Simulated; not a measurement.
# NaTl-type PaGa

Method: PBEsol, scalar-relativistic; collinear spin; PAW, 420 eV, Γ-centred 8×8×8 mesh, 0.05 eV Gaussian smearing; PAW files: the program's generated set soft_2.

```yaml
crystal:
  lattice:
    - [0.00000, 3.45030, 3.45030]
    - [3.45030, 0.00000, 3.45030]
    - [3.45030, 3.45030, 0.00000]
  atoms:
    - { symbol: Pa, position: [0.75000, 0.75000, 0.75000] }
    - { symbol: Pa, position: [0.50000, 0.50000, 0.50000] }
    - { symbol: Ga, position: [0.00000, 0.00000, 0.00000] }
    - { symbol: Ga, position: [0.25000, 0.25000, 0.25000] }
```

The start was a prototype's sites filled with these elements, not a measured cell.

Magnetic state: non-magnetic, site spin moments none.

The cell is relaxed to zero pressure at this level.

The cell has space group Fd-3m (read at 0.01 Å). In it the stress is 0.12, 0.12, 0.12, 0.00, 0.00, 0.00 GPa and the largest force component 0.000 eV/Å. Each change below starts from this cell, without further relaxation. Stress is in GPa, positive in compression, in the order xx, yy, zz, yz, xz, xy; energies are counted from the cell above and are free energies with the smearing's entropy, which match forces and stress in a metal.

What happens when atom 2 (Pa) is moved by 0.12 Å along z?

The energy changes by 18.4 meV per cell, and the force on it along the shift is -0.314 eV/Å (−F/u = 2.62 eV/Å²). Stress: 0.37, 0.37, 0.14, 0.00, 0.00, -0.72.
```tsv
atom	Fx (eV/Å)	Fy	Fz
Pa1	0.000	0.000	-0.017
Pa2	0.000	0.000	-0.314
Ga3	0.000	0.000	-0.014
Ga4	0.000	0.000	0.346
```
In a harmonic crystal the energy would rise by −½F·u = ½ × 2.62 × 0.12² eV = 18.9 meV, which matches.

What stress follows from an engineering strain of -1 % in xx, atoms carried along?

0.48, 1.44, 1.44, 0.00, 0.00, 0.00 GPa; the energy changes by 1.6 meV per cell.
The stress across the strain changes more than along it (C12 over C11 with clamped atoms), which a stable cubic crystal can't show: the cell is unstable or the mesh too coarse.
The change of the stress over the strain gives a clamped-atom stiffness of about 36 GPa for this component, a secant value that lies under the elastic constant in tension and over it in compression, by several per cent for each per cent of strain.
In a harmonic crystal the energy would rise by V(½Cε² − σ₀ε), with σ₀ the stress of the unstrained cell, = 1.5 meV, which matches.

For elements this heavy, spin–orbit coupling would shift levels and gaps; it isn't included here. The starting moments died out; a magnetic state reached from other starts isn't excluded.

Cost: 3 timed runs behind this (inputs of 4 atoms) took 12 to 30 s of wall time each, on 4 threads (processor not recorded). The program was a development build.
